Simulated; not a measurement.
Sb2Pt in space group Pa-3 (No. 205; Sb on 8c, Pt on 4a) at seven volumes, DFT-PBEsol with PAW potentials, atoms relaxed at each in a fixed cubic cell. One row is withheld.

| V (Å³/atom) | P (GPa) |
|---|---|
| 20.462 | 14.52 |
| 21.137 | 8.77 |
| 21.811 | 3.97 |
| 22.486 | -0.01 |
| 23.161 | -3.27 |
| 23.835 | ? |
| 24.510 | -8.29 |

Problem. Fit the shown pressures and predict the withheld one.

Solution. Third-order Birch–Murnaghan: P = (3/2)B₀(x^(7/2) − x^(5/2))[1 + (3/4)(B′ − 4)(x − 1)] with x = (V₀/V)^(2/3). Least squares on the six rows gives V₀ = 22.487 Å³/atom, B₀ = 120.3 GPa, B′ = 5.20. At V = 23.835, x = 0.9619 and P = -6.02 GPa. The run itself gave -6.01 GPa.

The PBEsol relaxation kept the symmetry of its start. The run is not spin-polarised. Scalar-relativistic: spin–orbit coupling is off unless named, which matters more the heavier the elements.

Potentials: the later of the program's two PAW sets.
